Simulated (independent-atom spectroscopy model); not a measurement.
Simulated ion backscattering from a thin film (Rutherford cross sections with L'Ecuyer screening, mean atomic weights, no energy loss or resonances); ideal resolution, and atoms about as light as the ion give no peak. Conditions: 2.3 MeV ⁴He ions, scattering angle 165°.

Q: Which composition gives this spectrum?

```tsv
energy (keV)	relative intensity
1807	14.9
2122	100.0
```

In this model the signal per atom, relative to the largest, is 0.149 for the peak at 1807, 1.00 for the peak at 2122.

A. Zn₃Pt
B. Zn₂Pt
C. ZnPt
D. ZnPt₃

A: C. Assignments: 1807 Zn, 2122 Pt. Intensity over signal per atom gives Zn 14.9/0.149 ≈ 100, Pt 100.0/1.00 ≈ 100, in the ratio 1 : 1.
